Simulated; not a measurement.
A starting guess for Te:

```xyz
3
Lattice="4.4560 0.0000 0.0000 -2.2280 3.8590 0.0000 0.0000 0.0000 5.9210" Properties=species:S:1:pos:R:3 pbc="T T T"
Te     1.1746     0.0000     1.9737
Te    -0.5873     1.0172     3.9473
Te     1.6407     2.8418     0.0000
```

Task: What pressure and largest force component does DFT-LDA with PAW potentials find here?

Result: -1.3 GPa and 0.19 eV/Å.

Task: Cell and atoms are relaxed under the start's symmetry. What changes?

Result: The volume shrinks by 7.4 % and the energy changes by -21 meV/atom; space group P3_121. Structure at the end of this first relaxation, on a coarse k-mesh:
```xyz
3
Lattice="4.2799 0.0000 0.0000 -2.1400 3.7065 0.0000 0.0000 0.0000 5.9436" Properties=species:S:1:pos:R:3 pbc="T T T"
Te     1.2156     0.0000     1.9812
Te    -0.6078     1.0527     3.9624
Te     1.5322     2.6538     0.0000
```

The cell was relaxed with LDA under the symmetry of its start. A crystal of weakly bound chains computed without a dispersion correction: the cell and the soft elastic constants depend strongly on that. Scalar-relativistic: spin–orbit coupling is off unless named, which matters more the heavier the elements.

Potentials: the later of the program's two PAW sets.
